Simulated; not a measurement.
Sn:
```yaml
crystal:
  lattice:
    - [3.11645, 0.00000, 0.00000]
    - [-1.55822, 2.69892, 0.00000]
    - [0.00000, 0.00000, 26.00000]
  atoms:
    - { symbol: Sn, position: [0.00000, 0.00000, 0.50000] }
```
Free-standing layer in the xy plane with vacuum along z and no interaction between images.

Relaxed with r²SCAN+D4. Special points in fractions of this cell's reciprocal vectors: Γ (0.000, 0.000, 0.000); M (0.500, 0.000, 0.000); K (0.333, 0.333, 0.000).

Task: List the band energies nearest the Fermi level at these points for plane-wave PAW r²SCAN+D4.

Result: In eV from the Fermi level; about four levels below and three above (degenerate sets whole), none deeper than 8.9 eV; … stands for higher levels left out; points with the same levels are listed once.

| k | below | above |
|---|---|---|
| Γ | -2.50 | 3.34 … |
| M | -5.25 -4.01 | 1.85 … |
| K | -4.02 -1.82 -1.82 | … |

Space group P6/mmm (flat triangular-type). The layer was typed in or built on a layer type; whether it exists free-standing was not checked. It is flat by the symmetry kept. The r²SCAN+D4 relaxation kept the symmetry of its start; its stability against distortions is not shown here. The pairwise dispersion correction was not fitted to metals. Spin–orbit coupling is left out wherever it is not named.

Potentials: the later of the program's two PAW sets.
